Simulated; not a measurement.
Polymorphs of Ag, each relaxed with r²SCAN in a plane-wave PAW code:

A: simple cubic (Pm-3m), a = 2.7149 Å, b = 2.7149 Å, c = 2.7149 Å, α = 90.00°, β = 90.00°, γ = 90.00°

B: C15 Laves type (MgCu₂ structure with Ag on every site, not diamond; Fd-3m), a = 7.636 Å, b = 7.636 Å, c = 7.636 Å, α = 90.00°, β = 90.00°, γ = 90.00°

C: β-Sn type (I4_1/amd), a = 5.2627 Å, b = 5.2627 Å, c = 2.7550 Å, α = 90.00°, β = 90.00°, γ = 90.00°

D: 9R (Sm type) (R-3m), a = 2.906 Å, b = 2.906 Å, c = 21.308 Å, α = 90.00°, β = 90.00°, γ = 120.00°

E: A15 (β-W type) (Pm-3n), a = b = c = 5.2265 Å, α = β = γ = 90.00°

Task: Order them by energy per atom at 0 K (lowest first) at the level r²SCAN.

Result: D (+0 meV/atom), E (+95 meV/atom), B (+154 meV/atom), C (+244 meV/atom), A (+335 meV/atom)

Constructed cells (a structure type filled with these elements, in neither database checked): A. Typed or built starts, not in the databases checked: B; C; E. Not the usual ambient phase: A; B; C; D; E. Unstable at this level: A; E. All cells were relaxed under the symmetry of their starts (and spin orders); stability against distortions was not tested throughout. Rows with no word on spin ran without spin polarisation. Scalar-relativistic: spin–orbit coupling is off unless named, which matters more the heavier the elements.

Energies hold the estimated change up to a 700 eV cutoff; steps of a few meV lie near the error of the meshes.

Potentials: the earlier of the program's two PAW sets.
